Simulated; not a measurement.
## How far is this Zr₄B from the hull?

Method: DFT PBE, scalar-relativistic, plane waves, PAW. Settings: cutoff 420 eV, Γ-centred meshes spaced at most about 0.3 Å⁻¹, and about 0.25 Å⁻¹ or finer for metals (2π included), Gaussian smearing. No spin polarisation.

Energies over the elements count from the elements' standard structures at the same level, with no fitted energy shifts.

All energies are static (0 K, no zero-point motion).

The competitors are the elements and 3 reference phases of this chemical system (from databases or known types: ZrB, ZrB12, ZrB2), relaxed at the same level; other known phases may be missing.

The candidate was reached from: Co4H type (P-3m1).

```
Zr B
1.0
     3.36711    0.00000    0.00000
    -1.68355    2.91600    0.00000
     0.00000    0.00000   10.49746
Zr B
4 1
Cartesian
  0.0000 1.9440 9.1577
  0.0000 1.9440 4.0402
  1.6836 0.9720 1.3398
  1.6836 0.9720 6.4572
  0.0000 0.0000 0.0000
```

**Question.** Into what would it decompose?

**Answer.** Its formation energy is -0.144 eV/atom. The lowest competing mixture at this composition is this:

```
phase       space group             source  share of atoms  ΔE_f (eV/atom)
   Zr                 -            element          0.7000         -0.0009
 ZrB2  P6/mmm (No. 191)  Materials Project          0.3000          -1.019
```

The lowest database cell of Zr (-0.0009) lies slightly below the reference, hence the non-zero entry.

The mixture lies at -0.306 eV/atom, and the candidate lies 162 meV/atom above it (163 meV/atom from unrounded values). The candidate matches no cell in the subsets of the Crystallography Open Database and the Materials Project at hand. It is metastable at best. Whether it is a true minimum wasn't tested by phonons.
